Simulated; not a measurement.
Relaxed candidate structures of Cr:

A. P6₃/mmc (No. 194), hP2, hcp (Mg type); a = 2.457 Å, b = 2.457 Å, c = 4.394 Å, α = 90.00°, β = 90.00°, γ = 120.00°; Cr 2d (0.667, 0.333, 0.250); non-magnetic

B. Pm-3m (No. 221), cP1, simple cubic type; a = b = c = 2.309 Å, α = β = γ = 90.00°; Cr 1a (0.000, 0.000, 0.000); non-magnetic

C. Pm-3n (No. 223), cP8; a = b = c = 4.488 Å, α = β = γ = 90.00°; Cr 2a (0.000, 0.000, 0.000); Cr 6c (0.000, 0.500, 0.250); non-magnetic

D. Im-3m (No. 229), cI2, bcc (W type); a = 2.815 Å, b = 2.815 Å, c = 2.815 Å, α = 90.00°, β = 90.00°, γ = 90.00°; Cr 2a (0.000, 0.000, 0.000); non-magnetic

E. Fd-3m, origin choice 1 (No. 227), cF24; a = 6.5522 Å, b = 6.5522 Å, c = 6.5522 Å, α = 90.00°, β = 90.00°, γ = 90.00°; Cr 8b (0.500, 0.500, 0.500); Cr 16c (0.125, 0.125, 0.125); ferromagnetic

### Question
Order them by energy per atom (lowest first) at the level PBEsol (plane waves to 420 eV, PAW, scalar-relativistic).

### Answer
D (reference, the lowest among the structures calculated here), C (+0.07 eV/atom), E (+0.27 eV/atom), A (+0.42 eV/atom), B (+1.07 eV/atom)

Each run could gain symmetry but not lose that of its start, so entries can be saddle points. From databases, or of a type measured for this composition: P6₃/mmc, hP2, hcp (Mg type), non-magnetic; Im-3m, cI2, bcc (W type), non-magnetic; the others are generated cells (placed on structure types, drawn at random, substituted or restacked) that were not matched to a known phase here. Each structure is listed in the lowest spin state found for it. Static energies at zero pressure. Spin states reached: non-magnetic, ferromagnetic; non-magnetic ones ran without spin or lost their moments; spin orders were not searched systematically. Real bcc Cr is antiferromagnetic at low temperature (a spin-density wave); here its antiparallel start lost its moments.
